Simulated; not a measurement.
ZrC: stiffness from a series of strains

```yaml
crystal:
  lattice:
    - [0.00000, 2.35021, 2.35021]
    - [2.35021, 0.00000, 2.35021]
    - [2.35021, 2.35021, 0.00000]
  atoms:
    - { symbol: Zr, position: [0.50000, 0.50000, 0.50000] }
    - { symbol: C, position: [0.00000, 0.00000, 0.00000] }
```

Atom numbers follow the list: Zr1, C2.

The geometry is COD entry 1562921, unchecked; take it as a test cell.

Level of theory: DFT, PBEsol, all-electron LAPW, scalar-relativistic.

Sampling and basis: a Γ-centred 15×15×15 k mesh, Fermi–Dirac smearing of 0.05 eV, basis error target 0.5 meV/atom, no spin polarisation.

The strain is applied along the Cartesian axes of the cell as listed (the other components stay zero). Fractional coordinates are held (clamped ions).

σ is the change of stress from the unstrained cell, whose pressure is -4.53 GPa (positive in compression); in σ tension is positive, so slopes are stress–strain coefficients at that pressure. In a metal the k mesh adds noise.

Only quantities that a quadratic follows smoothly over the whole series are listed; rougher ones are left out.

| εzz | σzz (GPa) | σxx (GPa) |
| --- | --- | --- |
| -0.0200 | -10.16 | -2.07 |
| 0.0000 | 0.00 | 0.00 |
| 0.0100 | 4.29 | 0.97 |
| 0.0200 | 8.11 | 1.90 |

Problem. Fit the series and read off the stiffness at zero strain.

Solution. Least-squares fits y = p0 + p1 x + p2 x² to the rows give σzz (GPa): p1 = 457, p2 = -2500; σxx (GPa): p1 = 99.2, p2 = -210. So C11 = 457 GPa and C12 = 99 GPa, which gives B = (C11 + 2 C12)/3 = 218 GPa.

Problem. One run, at εzz = -0.0100, is withheld. Predict its row.

Solution. The fits give -4.83, -1.01; the run gave -4.80, -1.02.

Time and hardware: 5 timed runs behind this (inputs of 2 atoms) needed 26 to 29 s of wall time each (median 27 s), on one thread of Intel Xeon 6975P-C (Granite Rapids) or Intel Xeon Platinum 8375C (Ice Lake). Launch command: `dft run input.yaml --threads 1 --pin off --max-ram 3072MiB --backend cpu --events-out ev --progress --plain --runs-dir out`. The hosts were shared with other jobs. The program was a development build.
